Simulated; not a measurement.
Problem. Volume from LDA minus that from PBE+D3(BJ) (% of the latter), each on its own relaxed cell (plane waves, PAW; no spin–orbit coupling, no Hubbard U), over 22 phases of the class «layered and molecular crystals»: what sign and size do you expect?

Solution. Mean -4.1 %, median -4.0 %, mean absolute 4.1 %; eight in ten lie between -6.5 and -1.6 %, and 0 % are above zero.

Some cases that may be named, with their rank among the 22 from the lowest: GeS, Pnma (Ge on 4c, S on 4c) -11.2 % (rank 1); SiC, P6_3/mmc (Si on 2c, C on 2d) -9.4 % (rank 2); SiSe2, Ibam (Se on 8j, Si on 4a) -4.0 % (rank 11); TiS2, CdI2 type -4.0 % (rank 12); MoSe2, P6_3/mmc (Mo on 2c, Se on 4f) -1.7 % (rank 19); Te2Pt, P-3m1 (Te on 2d, Pt on 1a) -1.6 % (rank 20).

The phases are those computed here (of each formula those with measured values and the lowest at some level), not a balanced benchmark, and neither functional is the truth. Pairs that end in unlike spin orders or unlike minima (c/a over 6 % apart, 30 % for weakly bound crystals), magnets with 4f shells, solids of gases and phases set aside for tests are left out.

Typed or built starts, not in the databases checked: SiC, P6_3/mmc (Si on 2c, C on 2d). Not the usual ambient phase: SiC, P6_3/mmc (Si on 2c, C on 2d), a hypothetical stack of flat sheets. Its c axis, which spans two sheets, is only 4.65 Å with LDA and 5.22 Å with PBE+D3(BJ), too short for sheets held by dispersion alone. Weakly bound layers, chains or molecules computed without a dispersion correction, so cells and soft constants are ill determined: GeS, Pnma (Ge on 4c, S on 4c) with LDA; TiS2, CdI2 type with LDA; SiSe2, Ibam (Se on 8j, Si on 4a) with LDA; MoSe2, P6_3/mmc (Mo on 2c, Se on 4f) with LDA; Te2Pt, P-3m1 (Te on 2d, Pt on 1a) with LDA. Unstable at this level: SiC, P6_3/mmc (Si on 2c, C on 2d) with LDA. All cells were relaxed under the symmetry of their starts (and spin orders); stability against distortions was not tested throughout. Named crystals with no word on spin ran without spin polarisation. Scalar-relativistic: spin–orbit coupling is off unless named, which matters more the heavier the elements.

Potentials: the later of the program's two PAW sets.

The program is a plane-wave DFT code.
